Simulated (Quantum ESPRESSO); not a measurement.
# NSi2Ge4B: input and log of a self-consistent run

Simulated, not a measurement. The program is pw.x of Quantum ESPRESSO 7.5 (plane-wave density functional theory). The cell is made up: 8 atoms on a zincblende/diamond lattice, with randomly drawn elements, strain and displacements, not relaxed. PseudoDojo standard norm-conserving files (v0.5 for PBE, v0.4.1 for LDA and PBEsol) set the functional; there is no spin polarisation, spin-orbit coupling or dispersion term, and the masses in the input are unused placeholders.

Input:

```
&control calculation='scf', pseudo_dir='./dojo.nc.sr.pbe.v0_5.standard.upf', outdir='./o', disk_io='low', tprnfor=.true., tstress=.true. /
&system ibrav=0, nat=8, ntyp=4, nbnd=46, ecutwfc=84.00895049, nosym=.true., tot_charge=0,
 occupations='smearing', smearing='fd', degauss=0.0073498644
/
&electrons conv_thr=7.350e-09, electron_maxstep=60, /
ATOMIC_SPECIES
B 1.0 B.upf
Ge 1.0 Ge.upf
N 1.0 N.upf
Si 1.0 Si.upf
CELL_PARAMETERS angstrom
5.7394 -0.0147 0.0063
-0.0147 5.8883 0.0059
0.0063 0.0059 5.8665
ATOMIC_POSITIONS angstrom
N -0.0013 0.0376 -0.0264
Si -0.0111 2.948 2.9516
Si 2.8413 0.0053 2.9317
Ge 2.8846 2.8812 -0.0115
Ge 1.3967 1.501 1.4675
Ge 1.4503 4.4118 4.386
Ge 4.2607 1.6547 4.406
B 4.2771 4.4225 1.4945
K_POINTS automatic
6 6 6 1 1 1
```

The log is shortened where brackets say so; the opening notice, blank lines, dates and the lines on written files are dropped, and the path of the files is cut. It prints rydbergs, bohrs and kilobars, and counts compression as positive stress.

```
     Program PWSCF v.7.5
     Parallel version (MPI & OpenMP), running on       4 processor cores
     Number of MPI processes:                 4
     Threads/MPI process:                     1
     [start-up lines left out]
     bravais-lattice index     =            0
     lattice parameter (alat)  =      10.8459  a.u.
     unit-cell volume          =    1337.9145 (a.u.)^3
     number of atoms/cell      =            8
     number of atomic types    =            4
     number of electrons       =        72.00
     number of Kohn-Sham states=           46
     kinetic-energy cutoff     =      84.0090  Ry
     charge density cutoff     =     336.0358  Ry
     scf convergence threshold =      7.3E-09
     mixing beta               =       0.7000
     number of iterations used =            8  plain     mixing
     Exchange-correlation= PBE
                           (   1   4   3   4   0   0   0)
     [axes and pseudopotential details left out]
   Cartesian axes
     site n.     atom                  positions (alat units)
         1        N      tau(   1) = (  -0.0002265   0.0065512  -0.0045998  )
         2        Si     tau(   2) = (  -0.0019340   0.5136405   0.5142678  )
         3        Si     tau(   3) = (   0.4950498   0.0009234   0.5108005  )
         4        Ge     tau(   4) = (   0.5025941   0.5020017  -0.0020037  )
         5        Ge     tau(   5) = (   0.2433520   0.2615246   0.2556878  )
         6        Ge     tau(   6) = (   0.2526909   0.7686836   0.7641884  )
         7        Ge     tau(   7) = (   0.7423569   0.2883043   0.7676731  )
         8        B      tau(   8) = (   0.7452144   0.7705479   0.2603921  )
     number of k points=   108  Fermi-Dirac smearing, width (Ry)=  0.0073
     Number of k-points >= 100: set verbosity='high' to print them.
     Dense  grid:   139231 G-vectors     FFT dimensions: (  64,  72,  72)
     Estimated max dynamical RAM per process >     523.45 MB
     Estimated total dynamical RAM >       1.95 GB
     Initial potential from superposition of free atoms
     starting charge      71.9952, renormalised to      72.0000
     Starting wfcs are   52 randomized atomic wfcs
     total cpu time spent up to now is       12.3 secs
     per-process dynamical memory:   444.8 Mb
     Self-consistent Calculation
     iteration #  1     ecut=    84.01 Ry     beta= 0.70
     Davidson diagonalization with overlap
     ethr =  1.00E-02,  avg # of iterations =  3.1
     Threshold (ethr) on eigenvalues was too large:
     Diagonalizing with lowered threshold
     Davidson diagonalization with overlap
     ethr =  9.98E-04,  avg # of iterations =  1.4
     total cpu time spent up to now is       70.0 secs
     total energy              =    -757.11975725 Ry
     estimated scf accuracy    <       0.71004511 Ry
     iteration #  2     ecut=    84.01 Ry     beta= 0.70
     Davidson diagonalization with overlap
     ethr =  9.86E-04,  avg # of iterations =  8.6
     total cpu time spent up to now is      104.3 secs
     total energy              =    -756.88719369 Ry
     estimated scf accuracy    <       6.88480385 Ry
     iteration #  3     ecut=    84.01 Ry     beta= 0.70
     Davidson diagonalization with overlap
     ethr =  9.86E-04,  avg # of iterations =  7.0
     total cpu time spent up to now is      143.6 secs
     total energy              =    -757.53840558 Ry
     estimated scf accuracy    <       0.04553087 Ry
     iteration #  4     ecut=    84.01 Ry     beta= 0.70
     Davidson diagonalization with overlap
     ethr =  6.32E-05,  avg # of iterations =  3.9
     total cpu time spent up to now is      175.4 secs
     total energy              =    -757.54846251 Ry
     estimated scf accuracy    <       0.00534324 Ry
     iteration #  5     ecut=    84.01 Ry     beta= 0.70
     Davidson diagonalization with overlap
     ethr =  7.42E-06,  avg # of iterations =  5.1
     total cpu time spent up to now is      206.1 secs
     total energy              =    -757.54896209 Ry
     estimated scf accuracy    <       0.00265104 Ry
     iteration #  6     ecut=    84.01 Ry     beta= 0.70
     Davidson diagonalization with overlap
     ethr =  3.68E-06,  avg # of iterations =  2.3
     total cpu time spent up to now is      232.5 secs
     total energy              =    -757.54925057 Ry
     estimated scf accuracy    <       0.00072508 Ry
     iteration #  7     ecut=    84.01 Ry     beta= 0.70
     Davidson diagonalization with overlap
     ethr =  1.01E-06,  avg # of iterations =  2.0
     total cpu time spent up to now is      257.2 secs
     total energy              =    -757.54935152 Ry
     estimated scf accuracy    <       0.00006067 Ry
     iteration #  8     ecut=    84.01 Ry     beta= 0.70
     Davidson diagonalization with overlap
     ethr =  8.43E-08,  avg # of iterations =  2.1
     total cpu time spent up to now is      282.9 secs
     total energy              =    -757.54936419 Ry
     estimated scf accuracy    <       0.00000274 Ry
     iteration #  9     ecut=    84.01 Ry     beta= 0.70
     Davidson diagonalization with overlap
     ethr =  3.80E-09,  avg # of iterations =  3.6
     total cpu time spent up to now is      311.0 secs
     total energy              =    -757.54936485 Ry
     estimated scf accuracy    <       0.00000025 Ry
     iteration # 10     ecut=    84.01 Ry     beta= 0.70
     Davidson diagonalization with overlap
     ethr =  3.43E-10,  avg # of iterations =  3.6
     total cpu time spent up to now is      339.7 secs
     total energy              =    -757.54936490 Ry
     estimated scf accuracy    <       0.00000007 Ry
     iteration # 11     ecut=    84.01 Ry     beta= 0.70
     Davidson diagonalization with overlap
     ethr =  9.50E-11,  avg # of iterations =  2.0
     total cpu time spent up to now is      365.3 secs
     End of self-consistent calculation
     [lines on levels left out]
!    total energy              =    -757.54936492 Ry
     estimated scf accuracy    <          6.3E-09 Ry
     smearing contrib. (-TS)   =      -0.00515852 Ry
     internal energy E=F+TS    =    -757.54420640 Ry
     The total energy is F=E-TS. E is the sum of the following terms:
     one-electron contribution =    -492.07379777 Ry
     hartree contribution      =     282.38013769 Ry
     xc contribution           =    -187.84764445 Ry
     ewald contribution        =    -360.00290186 Ry
     convergence has been achieved in  11 iterations
     Forces acting on atoms (cartesian axes, Ry/au):
     atom    1 type  3   force =     0.00520793    0.00218040    0.01010069
     atom    2 type  4   force =    -0.02748026    0.05221097   -0.04448887
     atom    3 type  4   force =     0.04624137   -0.01851571   -0.03375812
     atom    4 type  2   force =     0.00413655    0.07806621    0.06754162
     atom    5 type  2   force =    -0.02651917   -0.04751979   -0.01669145
     atom    6 type  2   force =    -0.02968583    0.03142474    0.01918928
     atom    7 type  2   force =     0.03934493   -0.08947773   -0.02326186
     atom    8 type  1   force =    -0.01124553   -0.00836909    0.02136871
     Total force =     0.190036     Total SCF correction =     0.000404
     Computing stress (Cartesian axis) and pressure
          total   stress  (Ry/bohr**3)                   (kbar)     P=     -111.56
  -0.00068655   0.00003495  -0.00014926         -100.99        5.14      -21.96
   0.00003495  -0.00082009  -0.00008217            5.14     -120.64      -12.09
  -0.00014926  -0.00008217  -0.00076849          -21.96      -12.09     -113.05
     init_run     :     11.71s CPU     12.13s WALL (       1 calls)
     electrons    :    349.77s CPU    353.04s WALL (       1 calls)
     forces       :      2.94s CPU      3.00s WALL (       1 calls)
     stress       :     10.30s CPU     10.30s WALL (       1 calls)
     [timing details left out]
     PWSCF        :   6m15.00s CPU   6m19.43s WALL
     JOB DONE.
```

In other units: free energy -10306.984 eV for the cell, pressure -11.16 GPa, largest force component 2.301 eV/Å. A rerun of a related cell, with the same atoms placed differently, at 1437 eV and a 8 x 8 x 8 mesh moved values by no more than 0.003 eV in energy, 0.02 GPa in stress and 0.009 eV/Å in force.